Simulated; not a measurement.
### Question
Name crystals whose computed values (PBE in a plane-wave PAW code) fall in these windows: electron conductivity mass (mₑ) 0.35 to 0.46; highest Γ mode, no LO–TO term (cm⁻¹) 72 to 96.

### Answer


```csv
crystal,electron conductivity mass (mₑ),"highest Γ mode, no LO–TO term (cm⁻¹)"
"CsCl, rock salt",0.42,86
```
Others may fit too.

Not the usual ambient phase: CsCl, rock salt. The cell was relaxed under the symmetry of its start. Spin–orbit coupling is left out wherever it is not named.

Potentials: the later of the program's two PAW sets.
